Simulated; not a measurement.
**TePbF₆ (Cm) at 2 levels of theory**

One geometry, relaxed with PBE; plane waves with PAW potentials, scalar-relativistic. No spin polarisation. Gaps are the least over mesh and band path; pressure is positive in compression.

```yaml
crystal:
  lattice:
    - [5.23325, -3.41501, 0.00000]
    - [5.23325, 3.41501, 0.00000]
    - [-3.02619, 0.00000, 5.38401]
  atoms:
    - { symbol: Te, position: [0.99245, 0.99245, 0.01223] }
    - { symbol: Pb, position: [0.50401, 0.50401, 0.49885] }
    - { symbol: F, position: [0.75839, 0.75839, 0.72806] }
    - { symbol: F, position: [0.75286, 0.27893, 0.24421] }
    - { symbol: F, position: [0.81659, 0.20451, 0.79369] }
    - { symbol: F, position: [0.20887, 0.20887, 0.19276] }
    - { symbol: F, position: [0.20451, 0.81659, 0.79369] }
    - { symbol: F, position: [0.27893, 0.75286, 0.24421] }
```

| level | cutoff (eV) | k mesh | gap (eV) | pressure (GPa) |
| --- | --- | --- | --- | --- |
| PBE | 420 | 4×4×4 | 3.78 | 0.0 |

Task: What comes out on the same cell with r2SCAN?

Result:
| level | cutoff (eV) | k mesh | gap (eV) | pressure (GPa) |
| --- | --- | --- | --- | --- |
| r2SCAN | 500 | 4×4×4 | 4.21 | -2.1 |

Spin-orbit coupling matters for the bands of heavy elements and is left out.

The structure comes from a generated guess; another structure or a mixture of phases may lie lower.

Wall-clock times with 8 atoms in the input, where recorded: PBE cell relaxation, 9.7 s; PBE single point, 51 s; r2SCAN single point, 75 s. They ran on 4 threads of Arm Neoverse V2. Launch command: `dft run input.yaml --threads 4 --pin off --max-ram 8192MiB --backend cpu --events-out ev --progress --plain --runs-dir out`. This isn't a like-for-like benchmark. The hosts were shared, so the times are rough. The program was a development build.
